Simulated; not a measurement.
**Sn3GeO: balancing the decomposition**

All numbers below come from DFT PBE, scalar-relativistic, plane waves, PAW. Settings: cutoff 420 eV, Γ-centred meshes spaced at most about 0.3 Å⁻¹, and about 0.25 Å⁻¹ or finer for metals (2π included), Gaussian smearing. No spin polarisation.

Energies over the elements count from the elements' standard structures at the same level (O₂ as a molecule), with no fitted energy shifts. The references include grey tin.

These are static total energies at zero pressure. No dispersion correction is applied, so the spacing and binding between layers, chains or molecules are poorly described (SnO P4/nmm).

A trial structure of Sn3GeO (reached from: random cell; relaxed: space group Pm-3m (No. 221), a = 4.855 Å) has a formation energy of -0.144 eV/atom. At its composition the lowest mixture among the elements and 11 reference phases computed alike (others may be missing) consists of these:

```csv
phase,source,ΔE_f (eV/atom)
Sn (solid),element,0.000
Ge (solid),element,-0.003
SnO (P4/nmm),COD,-1.261
```

The lowest database cell of Ge (-0.003) lies slightly below the reference, hence the non-zero entry.

Task: Write the balanced decomposition and find its energy per atom, per formula unit and per mole of formula units.

Result: Balancing Sn, Ge and O gives Sn3GeO → 2 Sn + Ge + SnO. The left side holds 5 atoms, and the products take 2/5 (Sn), 1/5 (Ge) and 2/5 (SnO) of them. The mixture therefore lies at 2/5 × (0.000) + 1/5 × (-0.003) + 2/5 × (-1.261) = -0.505 eV/atom. The reaction energy is -0.505 − (-0.144) = -0.361 eV/atom. Times 5 atoms that is -1.805 eV per Sn3GeO, and times 96.485 it is -174 kJ per mole of Sn3GeO. Decomposition is downhill, so the trial structure is unstable against this mixture.
